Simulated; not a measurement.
YbB$_{2}$ in space group P6/mmm (No. 191; Yb on 1a, B on 2d) at seven volumes, DFT-PBE with PAW potentials, shape and atoms relaxed at each. One row is withheld.

```csv
V (Å³/atom),P (GPa)
10.534,16.09
10.881,?
11.229,4.66
11.576,0.01
11.923,-4.04
12.270,-7.52
12.618,-10.52
```

**Question.** Fit the shown pressures and predict the withheld one.

**Answer.** P = (3/2)B₀(x^(7/2) − x^(5/2))[1 + (3/4)(B′ − 4)(x − 1)] with x = (V₀/V)^(2/3). Least squares on the six rows gives V₀ = 11.577 Å³/atom, B₀ = 143 GPa, B′ = 3.68. At V = 10.881, x = 1.0422 and P = 9.94 GPa. The run itself gave 9.95 GPa.

The workflow started from an entry of the Crystallography Open Database (COD). Whether it is the stable phase at ambient conditions was not checked. Symmetry was held in the PBE relaxation; its stability against distortions is not shown here. The workflow began spin-polarised and lost its moments. The cell computed holds one magnetic atom, so no antiferromagnetic order was within reach. The 4f shell is in the valence. No Hubbard U is applied. Scalar-relativistic: spin–orbit coupling is off unless named, which matters more the heavier the elements.

Potentials: the later of the program's two PAW sets.
